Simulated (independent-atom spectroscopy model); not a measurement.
FeSiCu₂S₄: X-ray fluorescence

Material: FeSiCu₂S₄, density 3.893 g/cm³ (from a DFT-relaxed cell). Calculated with the Sherman equation for a thick sample under monochromatic light: primary fluorescence only, ideal detector. Only a fixed set of main lines is modelled (Kα, Kβ; from Sc Lℓ, Lη, Lα, Lβ1-4,6,15, Lγ1-3; from Gd Mα and Mβ, which are rough), and Siegbahn partners within 80 eV are merged at their weighted mean. Lines under 1 keV or 0.3 % are left out.

Conditions: 12 keV photons, incidence 90°, take-off 30° from the surface.

```
energy (keV)  assignment  relative intensity  depth (μm)
       2.307     S Kα1,2                0.62         1.2
       6.400    Fe Kα1,2                24.5         7.8
       7.058    Fe Kβ1,3                 4.0         9.5
       8.041    Cu Kα1,2               100.0         8.6
       8.905    Cu Kβ1,3                16.2          10
```

The depth is the 1/e sampling depth of each line in this geometry.

No peak is listed for Si: its lines are not excited, lie outside the range or fall under the cut.
